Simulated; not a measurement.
How far is this TlF₃ from the hull?

Theory: DFT PBE, scalar-relativistic, plane waves, PAW. Settings: cutoff 420 eV, Γ-centred meshes spaced at most about 0.3 Å⁻¹ (2π included), Gaussian smearing. No spin polarisation.

Formation energies are uncorrected and refer to the elements' standard structures at the same level (F₂ as a molecule).

These are static total energies at zero pressure. These runs have no spin–orbit coupling, which can matter for Tl.

The competitors are the elements and 3 reference phases of this chemical system (from databases or known types: Tl3F, TlF, TlF3), relaxed at the same level; other known phases may be missing.

The candidate was reached from: a relaxed cell, shaken at random and relaxed again.

```yaml
crystal:
  lattice:
    - [2.56495, -4.32059, 0.00000]
    - [2.56495, 4.32059, 0.00000]
    - [-0.46142, 0.00000, 5.56295]
  atoms:
    - { symbol: Tl, position: [0.16720, 0.83326, 0.00108] }
    - { symbol: Tl, position: [0.83326, 0.16720, 0.50108] }
    - { symbol: F, position: [0.11473, 0.19725, 0.82873] }
    - { symbol: F, position: [0.19725, 0.11473, 0.32873] }
    - { symbol: F, position: [0.45528, 0.85968, 0.70611] }
    - { symbol: F, position: [0.54607, 0.82362, 0.20885] }
    - { symbol: F, position: [0.82362, 0.54607, 0.70885] }
    - { symbol: F, position: [0.85968, 0.45528, 0.20611] }
```

Task: Where does it stand against these competitors?

Result: Not the lowest form: another structure of the same formula lies lower. Its formation energy is -1.728 eV/atom. The lowest competing phase at this composition is this:

```csv
phase,space group,source,share of atoms,ΔE_f (eV/atom)
TlF3,Pnma (No. 62),Materials Project,1.0000,-1.739
```

The candidate lies 11 meV/atom above this phase. The candidate matches no cell in the subsets of the Crystallography Open Database and the Materials Project at hand. Such a margin is small enough for a metastable phase. Whether it is a true minimum wasn't tested by phonons.
